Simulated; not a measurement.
Hf$_{2}$CH$_{2}$O$_{2}$:
```
CELL_PARAMETERS angstrom
      3.26293     0.00000     0.00000
     -1.63147     2.82578     0.00000
      0.00000     0.00000    40.00000
ATOMIC_POSITIONS crystal
  H  0.33333 0.66667 0.41218
  O  0.33333 0.66667 0.43633
  Hf 0.66667 0.33333 0.46984
  C  0.00000 0.00000 0.50000
  Hf 0.33333 0.66667 0.53016
  O  0.66667 0.33333 0.56367
  H  0.66667 0.33333 0.58782
```
Free-standing layer in the xy plane with vacuum along z and no interaction between images.

Relaxed with r²SCAN+D4. Special points in fractions of this cell's reciprocal vectors: Γ (0.000, 0.000, 0.000); M (0.500, 0.000, 0.000); K (0.333, 0.333, 0.000).

Problem. List the band energies nearest the Fermi level at these points for r²SCAN+D4 with spin–orbit coupling in a plane-wave PAW code.

Solution. In eV from the Fermi level; about four levels below and three above (degenerate sets whole), none deeper than 8.9 eV; … stands for higher levels left out; points with the same levels are listed once.

```csv
k,below,above
Γ,-0.29 -0.29 -0.17 -0.17,0.33 0.33 0.33 0.33
M,-3.41 -3.41 -2.48 -2.48,…
K,-4.87 -4.87 -3.96 -3.96,0.99 0.99 1.24 1.24
```

Space group P-3m1 (M2XT2 MXene (fcc sites)-type). The layer was typed in or built on a layer type; whether it exists free-standing was not checked. The r²SCAN+D4 relaxation kept the symmetry of its start; whether a distortion lowers the energy is not shown. The run is not spin-polarised.

Potentials: the later of the program's two PAW sets.
